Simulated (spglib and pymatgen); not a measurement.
This cell was written in a non-standard basis with a shifted origin.

```cif
data_Co2F4
_chemical_formula_sum 'Co2 F4'
_space_group_name_H-M_alt 'P 1'
_space_group_IT_number 1
_cell_length_a 4.64352
_cell_length_b 6.56693
_cell_length_c 5.63887
_cell_angle_alpha 125.612
_cell_angle_beta 90.000
_cell_angle_gamma 135.000
loop_
_space_group_symop_operation_xyz
  'x, y, z'
loop_
_atom_site_label
_atom_site_type_symbol
_atom_site_fract_x
_atom_site_fract_y
_atom_site_fract_z
_atom_site_occupancy
Co1 Co 0.93613 0.06887 0.59038 1
Co2 Co 0.43613 0.06887 0.09038 1
F1 F 0.93613 0.76453 0.59038 1
F2 F 0.82745 0.76453 0.09038 1
F3 F 0.04481 0.37321 0.09038 1
F4 F 0.93613 0.37321 0.59038 1
```

Question: What is the symmetry of this crystal? Give space group, standard cell and sites.

Answer: Tetragonal, point group 4/mmm, Pearson symbol tP6, rutile structure; the primitive cell holds 6 atoms. Sites, in one of the equivalent choices of origin:

Space group P4₂/mnm (No. 136); a = b = 4.644 Å, c = 3.199 Å, α = β = γ = 90.00°

| atom | site | symmetry | x | y | z |
|---|---|---|---|---|---|
| Co | 2a | m.mm | 0.0000 | 0.0000 | 0.0000 |
| F | 4f | m.2m | 0.3043 | 0.3043 | 0.0000 |

Structure: Materials Project mp-555908, relaxed with DFT. Worked out with spglib and pymatgen to 0.01 Å.
